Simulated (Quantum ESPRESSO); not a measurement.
```
ZnZrF6
1.0
    0.00000     4.02890     4.02890
    4.02890     0.00000     4.02890
    4.02890     4.02890     0.00000
Zr Zn F
1 1 6
Cartesian
  0.00000   0.00000   0.00000
  4.02890   4.02890   4.02890
  2.01332   4.02889   4.02889
  6.04447   4.02890   4.02890
  4.02889   2.01332   4.02890
  4.02890   6.04447   4.02890
  4.02890   4.02890   2.01332
  4.02889   4.02889   6.04447
```
The geometry is a computed Materials Project entry, not a measured one. It is ZrZnF6 in Fm-3m; whether this form has been observed was not checked. Stability against distortions was not tested. Forces on the atoms reach 0.13 eV/Å at this level. The run has no spin polarisation.

A lattice sum over point charges, one formal value an element (Zr +4, Zn +2, F -1), with no Sternheimer factor, costs far less than a self-consistent run. Taken along the main axis of each site's self-consistent tensor, it gives:

| site | V along that axis, point charges (a.u.) |
|---|---|
| F (atoms 3, 4, 5, 6, 7, 8) | 0.185 |

**Question.** How do the values of PBE PAW (JTH datasets; density from pw.x of a modified build of Quantum ESPRESSO, gradients reconstructed from it by a script) compare?

**Answer.** 
```
site  Vzz, PAW (a.u.)  PAW over point charges
----  ---------------  ----------------------
F               0.825                     4.5
```
  Cores are frozen. Against all-electron runs on small test molecules, this scheme's |Vzz| missed by −6 to +4 % (−29 % in KF) on F.
